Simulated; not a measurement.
## Mg₃CdSe₄ and its competing phases

Theory: DFT PBE, scalar-relativistic, plane waves, PAW. Settings: cutoff 420 eV, Γ-centred meshes spaced at most about 0.3 Å⁻¹ (2π included), Gaussian smearing. No spin polarisation.

Formation energies are uncorrected and refer to the elements' standard structures at the same level.

All energies are static (0 K, no zero-point motion). The reference form of Se is held partly by dispersion forces, which this level lacks.

The competitors are the elements and 15 reference phases of this chemical system (from databases or known types, among them CdSe, CdSe2, Mg15Cd, Mg2Cd, Mg3Cd, Mg5Cd, Mg5Se, Mg7Cd), relaxed at the same level; other known phases may be missing.

The candidate was reached from: Mg and Cd ordered on rock salt sites.

```cif
data_structure
_symmetry_space_group_name_H-M 'P 1'
_symmetry_Int_Tables_number 1
_cell_length_a 6.8336
_cell_length_b 6.8336
_cell_length_c 6.8336
_cell_angle_alpha 131.877
_cell_angle_beta 131.877
_cell_angle_gamma 70.423
_cell_volume 173.36
loop_
_atom_site_label
_atom_site_type_symbol
_atom_site_fract_x
_atom_site_fract_y
_atom_site_fract_z
_atom_site_occupancy
Mg1 Mg 0.50000 0.50000 0.00000 1
Mg2 Mg 0.75000 0.25000 0.50000 1
Mg3 Mg 0.25000 0.75000 0.50000 1
Cd1 Cd 0.00000 0.00000 0.00000 1
Se1 Se 0.74374 0.74374 0.00000 1
Se2 Se 0.25626 0.25626 0.00000 1
Se3 Se 0.50000 0.00000 0.50000 1
Se4 Se 0.00000 0.50000 0.50000 1
```

The lowest competing mixture at this composition:

```tsv
phase	space group	source	share of atoms	ΔE_f (eV/atom)
CdSe	F-43m (No. 216)	Materials Project	0.2500	-0.633
MgSe	P6_3mc (No. 186)	Materials Project	0.7500	-1.261
```

Problem. What are the hull's energy here, the candidate's formation energy and its margin?

Solution. The hull lies at -1.104 eV/atom, the weighted sum of the last column. The candidate has -1.039 eV/atom, which is 65 meV/atom above it. The candidate matches no cell in the subsets of the Crystallography Open Database and the Materials Project at hand. It is metastable at best. Whether it is a true minimum wasn't tested by phonons.
